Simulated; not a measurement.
Q: MgSc$_{3}$N (anti-perovskite, Pm-3m) is relaxed with DFT-PBE with PAW potentials. What lattice parameters of the conventional cell result?

A: a = 4.522 Å.

Q: Is it a metal or does it have a gap at this level?

A: No gap at this level.

The start of the workflow was typed in or built on a structure type; neither database checked (COD, Materials Project) lists it. Whether it is the stable phase at ambient conditions was not checked. Symmetry was held in the PBE relaxation; its stability against distortions is not shown here. No spin polarisation was allowed. The volume moved by 18 % from the start of the relaxation.

Potentials: the earlier of the program's two PAW sets.
